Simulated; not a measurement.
A sheet of HSi$_{4}$ (diamond (111) sheet of 4 bilayers, P-3m1 in the vacuum cell, 10 atoms) under equal strain ε along x and y, atoms relaxed, the unnamed program at the PBE level (PAW). Strained cells keep size and symmetry, so buckling is not allowed; words on stability below refer to the unstrained layer.

```
ε (%)  tension xx (N/m)  gap on the k-mesh (eV)
-----  ----------------  ----------------------
-4                    ?                       ?
-2                -5.82                    0.93
0                  0.00                    1.01
2                  5.02                    1.02
4                  9.24                    1.01
```

Task: Fit the shown tensions and predict the withheld one.

Result: A parabola gives σ = 0.00 + 271.0ε + (-1000)ε² N/m, whose slope estimates C11 + C12. At ε = -0.04 that is -12.44 N/m. The run itself gave -12.44 N/m.

Task: Do the same for the gap, with a straight line.

Result: E_g = 0.98 + (1.25)ε eV gives 0.93 eV. The run gave 0.75 eV, so a line does not hold over the range.

The layer was typed in or built on a layer type; whether it exists free-standing was not checked. Symmetry was held in the PBE relaxation; whether a distortion lowers the energy is not shown.

Potentials: the later of the program's two PAW sets.
